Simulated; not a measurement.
Starting cell, hypothetical Ir (diamond):

```
CELL_PARAMETERS angstrom
      0.00000     5.50616     5.50616
      2.75308     2.75308     5.50616
      2.75308     2.75308     0.00000
ATOMIC_POSITIONS crystal
  Ir 0.00000 0.75000 0.75000
  Ir 0.50000 0.75000 0.75000
  Ir 0.00000 0.50000 0.50000
  Ir 0.50000 0.50000 0.50000
```

A phonon eigenvector at X = (0.5, 0.5, 0.0) is frozen into this cell: atom i moves by Q times the vector below, so Q is the largest atomic displacement, in Å. The cell is held. It is one choice among 2 degenerate patterns. (q is in reciprocal vectors of the primitive cell; the cell shown is doubled to hold the pattern.)

```json
[
 {"atom": "Ir1", "x": "0.000", "y": "1.000", "z": "0.000"},
 {"atom": "Ir2", "x": "0.000", "y": "-1.000", "z": "0.000"},
 {"atom": "Ir3", "x": "1.000", "y": "0.000", "z": "0.000"},
 {"atom": "Ir4", "x": "-1.000", "y": "0.000", "z": "0.000"}
]
```

Level of theory: PBEsol (plane waves to 420 eV, PAW, scalar-relativistic). k mesh 15×15×15 (Γ-centred), Fermi-Dirac smearing 0.05 eV. The energy includes the smearing's −TS. With partly filled bands, energies and forces of such displacements shift with the k mesh and the smearing. Ir is run without spin polarisation. Ir was placed on the diamond prototype; in this space group it isn't among the measured cells at hand, so it is a hypothetical phase, unless it forms under other conditions; the measured ambient cells at hand have space group No. 225. Ir was relaxed with its symmetry unable to fall. Spin-orbit coupling is left out, though Ir is heavy. The zero of ΔE is the undisplaced structure. The last digit holds for this mesh only.

```json
[
 {"Q (Å)": "-0.180", "ΔE (meV/cell)": "31.31"},
 {"Q (Å)": "-0.150", "ΔE (meV/cell)": "20.43"},
 {"Q (Å)": "-0.120", "ΔE (meV/cell)": "12.51"},
 {"Q (Å)": "-0.090", "ΔE (meV/cell)": "6.75"},
 {"Q (Å)": "-0.060", "ΔE (meV/cell)": "withheld"},
 {"Q (Å)": "-0.030", "ΔE (meV/cell)": "0.64"},
 {"Q (Å)": "0.000", "ΔE (meV/cell)": "0.00"},
 {"Q (Å)": "0.030", "ΔE (meV/cell)": "0.64"},
 {"Q (Å)": "0.060", "ΔE (meV/cell)": "withheld"},
 {"Q (Å)": "0.090", "ΔE (meV/cell)": "6.75"},
 {"Q (Å)": "0.120", "ΔE (meV/cell)": "12.51"},
 {"Q (Å)": "0.150", "ΔE (meV/cell)": "20.43"},
 {"Q (Å)": "0.180", "ΔE (meV/cell)": "31.31"}
]
```

Task: Fit an even polynomial form (powers 2, 4, 6) to the given rows and predict ΔE at Q = 0.060.

Result: Least squares on the 11 given rows: ΔE = (797.4)·Q² + (4407)·Q⁴ + (24760)·Q⁶, in meV/cell with Q in Å; root-mean-square residual 0.040 meV/cell. At 0.060 the fit gives 2.93 meV/cell; the calculation gives 2.80 meV/cell, so the interpolation is off by 0.13 (+4.6 %). The quadratic term alone would give 2.87 meV/cell.

(A displaced cell: forces are minus the slopes of the energy, force constants its curvatures, and phonons follow from these.)
